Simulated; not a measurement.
## PaF₃ in the BiF3-type structure

The computed numbers are results of PBEsol, scalar-relativistic (collinear spin) in a plane-wave PAW code at 420 eV, Γ-centred 10×10×10 mesh, 0.05 eV Gaussian smearing. The datasets are the program's generated set soft_2.

```
CELL_PARAMETERS angstrom
0.00000 2.87977 2.87977
2.87977 0.00000 2.87977
2.87977 2.87977 0.00000
ATOMIC_POSITIONS crystal
Pa 0.00000 0.00000 0.00000
F 0.50000 0.50000 0.50000
F 0.25000 0.25000 0.25000
F 0.75000 0.75000 0.75000
```

The cell came from substitution into a structure type; whether the compound takes it is for experiment to say.

Magnetic state: ferromagnetic, site spin moments Pa 1.58 μB.

Cell and atoms are those of this level's equilibrium.

Path: Γ–X–U | K–Γ–L–W–X, with Γ = (0.000, 0.000, 0.000), X = (0.500, 0.000, 0.500), U = (0.625, 0.250, 0.625), K = (0.375, 0.375, 0.750), L = (0.500, 0.500, 0.500), W = (0.500, 0.250, 0.750) in reciprocal vectors of the calculation's cell.

Bands as a text map, energy in eV from the Fermi level (dashes), each leg drawn with the same width, + spin up, o spin down, # both:
```
  3.71 |            ++  o  o +    ++     + o     o +    
  3.43 |  +o          ##oooo+             +ooooooo+     
  3.14 |   +     ooooo  +o#+        o ooooo+ooooo oooo  
  2.86 |   +o ooo     +++++oo      o ooooo##++++#++   oo
  2.57 |     o +++++++  o++ +      +#+++++ o ++ +o +++++
  2.29 |  o #o+      ooo oo+o     oo +++++++#++++ o     
  2.00 |  +oo#      oooo#  ooo    # +      + oooo#oo    
  1.71 | oo ++ooooooo####++ +#   o +        +#oooooooooo
  1.43 |ooo#o#ooooo#####ooo#ooooo#oooooooooooo######oooo
  1.14 |++#ooo###########ooo##+++ #o  ooooooo###########
  0.86 |###+  ++++#oooooo####################oooooooo+++
  0.57 | ++##########++++++++++  +++++######++##+++#####
  0.29 |++++++    ++++    ++  +++   +++++         ++++  
  0.00 |++++++++++++++++++++++++++++-+++++++++++++++++++
 -0.29 |  ++          +++++++      ++++++++++++++++     
 -0.57 |    ++++++++++++                         +++++++
 -0.86 |                                                
 -1.14 |                                                
 -1.43 |                                                
 -1.71 |                                                
 -2.00 |                                                
 -2.29 |                                                
 -2.57 |                                                
 -2.86 |                                                
 -3.14 |                                                
 -3.43 |                                                
 -3.71 |                                                
 -4.00 |                                                
        Γ      X      UK       Γ       L       W       X
```

Q: By these bands, is it a metal or an insulator, and if it has a gap, where are the band edges on this path?

A: A metal: bands cross the Fermi level.

Semilocal functionals without a Hubbard U often give a metal, as here, for f-electron compounds that are insulators. Spin–orbit coupling, which matters for such heavy elements, is left out. Site moments are of spin, integrated over atomic spheres. Only parallel moments were tried, so the real magnetic order may be another.

The run behind this (4 atoms in its input, 2 SCF iterations) needed 18 s on 4 threads (processor not recorded). The program was a development build.
